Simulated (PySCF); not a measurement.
## What different calculations give for FO2W+ (SMILES [O]=[W+](=[O])[F])

**Molecular properties.** Highest occupied level: -14.56 eV (PBE/def2-TZVPD, PySCF) [1]. Highest occupied level: -16.22 eV (PBE0/def2-TZVPD, PySCF) [2]. Highest occupied level: -18.53 eV (ωB97X/def2-TZVPD, PySCF) [1]. Mean static polarisability: 34.8 bohr³ (PBE/def2-TZVPD, PySCF) [1]. Mean static polarisability: 33.1 bohr³ (PBE0/def2-TZVPD, PySCF) [2]. Mean static polarisability: 33.6 bohr³ (ωB97X/def2-TZVPD, PySCF) [1]. Orbital gap: 2.43 eV (PBE/def2-TZVPD, PySCF) [1]. Orbital gap: 4.86 eV (PBE0/def2-TZVPD, PySCF) [2]. Orbital gap: 9.42 eV (ωB97X/def2-TZVPD, PySCF) [1].

[1] gas phase, geometry r2SCAN-D4/def2-TZVP. [2] gas phase, geometry PBE0-D3(BJ)/def2-TZVP.

Levels differ between rows, so values are not all on one footing.
